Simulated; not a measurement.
TiPbO3:
```
TiPbO3
1.0
    3.85512     0.00000     0.00000
    0.00000     3.85512     0.00000
    0.00000     0.00000     4.05384
Ti Pb O
1 1 3
Direct
  0.50000   0.50000   0.57244
  0.00000   0.00000   0.10628
  0.00000   0.50000   0.50015
  0.50000   0.00000   0.50015
  0.50000   0.50000   0.01119
```

Relaxed with LDA.

Q: Give the optical modes at the zone centre with their infrared and Raman activity from DFPT, DFT-LDA with PAW potentials.

A: Transverse frequencies, without the LO–TO term; a row sums one degenerate level.

| ω (cm⁻¹) | degeneracy | IR ((D/Å)²/amu) | Raman (Å⁴/amu) | activity | symmetry |
|---|---|---|---|---|---|
| 79 | 2 | 41.54 | 73 | IR+Raman | E |
| 143 | 1 | 8.45 | 95 | IR+Raman | A1 |
| 191 | 2 | 82.80 | 260 | IR+Raman | E |
| 274 | 2 | 0.61 | 160 | IR+Raman | E |
| 281 | 1 | 0.00 | 120 | Raman | B1 |
| 341 | 1 | 24.33 | 160 | IR+Raman | A1 |
| 510 | 2 | 32.60 | 440 | IR+Raman | E |
| 627 | 1 | 28.13 | 1400 | IR+Raman | A1 |

Q: How high does the top mode go among those that the LO–TO term moves?

A: 689 cm⁻¹ for q along x, 689 cm⁻¹ for q along y, 776 cm⁻¹ for q along z.

Space group P4mm. The cell was relaxed with LDA under the symmetry of its start. The run is not spin-polarised. Spin–orbit coupling is left out wherever it is not named.

Potentials: the earlier of the program's two PAW sets. The files were generated under PBE; for other functionals the program regenerates the frozen cores, and for LDA and PBEsol the local potential too.
